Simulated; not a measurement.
Starting structure of a cell relaxation (symmetry kept):

```
CELL_PARAMETERS angstrom
4.81737 0.00000 0.00000
0.00000 4.81737 0.00000
0.00000 0.00000 4.81737
ATOMIC_POSITIONS crystal
Ca 0.00000 0.50000 0.50000
Ca 0.50000 0.00000 0.50000
Ca 0.50000 0.50000 0.00000
Ge 0.00000 0.00000 0.00000
N 0.50000 0.50000 0.50000
```

These are results of DFT PBE+D3(BJ), scalar-relativistic, plane waves, PAW, not measurements.

Plane waves to 420 eV, a k mesh through Γ of 8×8×8 on the computed 5-atom cell and Gaussian smearing (0.10 eV); no spin polarisation.

Problem. What does it relax to?

Solution. The volume decreases by 0.85 Å³/atom to 21.51 Å³/atom, and the energy falls by 5.9 meV/atom. Final structure:
```cif
data_structure
_symmetry_space_group_name_H-M 'P 1'
_symmetry_Int_Tables_number 1
_cell_length_a 4.7556
_cell_length_b 4.7556
_cell_length_c 4.7556
_cell_angle_alpha 90.000
_cell_angle_beta 90.000
_cell_angle_gamma 90.000
_cell_volume 107.55
loop_
_atom_site_label
_atom_site_type_symbol
_atom_site_fract_x
_atom_site_fract_y
_atom_site_fract_z
_atom_site_occupancy
Ca1 Ca 0.00000 0.50000 0.50000 1
Ca2 Ca 0.50000 0.00000 0.50000 1
Ca3 Ca 0.50000 0.50000 0.00000 1
Ge1 Ge 0.00000 0.00000 0.00000 1
N1 N 0.50000 0.50000 0.50000 1
```

Cost: the PBE+D3(BJ) cell relaxation behind this (5 atoms in its input) took 40 s on one thread (processor not recorded). The command was `dft run input.yaml --threads 1 --pin off --max-ram 2560MiB --backend cpu --events-out ev --progress --plain --runs-dir out`. The program was a development build.
